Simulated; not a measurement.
A starting guess for AgW:

```
CELL_PARAMETERS angstrom
      3.15029     0.00000     0.00000
      0.00000     3.15029     0.00000
      0.00000     0.00000     3.15029
ATOMIC_POSITIONS crystal
  Ag 0.00000 0.00000 0.00000
  W  0.50000 0.50000 0.50000
```

Problem. What pressure does PBE in a plane-wave PAW code find here?

Solution. 14.6 GPa.

Problem. Cell and atoms are relaxed under the start's symmetry. What changes?

Solution. The volume grows by 6.5 % and the energy changes by -43 meV/atom; space group Pm-3m. Structure at the end of this first relaxation, on a coarse k-mesh:
```
CELL_PARAMETERS angstrom
      3.21687     0.00000     0.00000
      0.00000     3.21687     0.00000
      0.00000     0.00000     3.21687
ATOMIC_POSITIONS crystal
  Ag 0.00000 0.00000 0.00000
  W  0.50000 0.50000 0.50000
```

The start of the workflow was typed in or built on a structure type; neither database checked (COD, Materials Project) lists it. The compound is hypothetical. The cell was relaxed with PBE under the symmetry of its start; whether a distortion lowers the energy is not shown. No spin polarisation was allowed. Its formation energy is positive at this level, so it is unstable against separation into solid Ag and W. Spin–orbit coupling is left out wherever it is not named.

Potentials: the later of the program's two PAW sets.
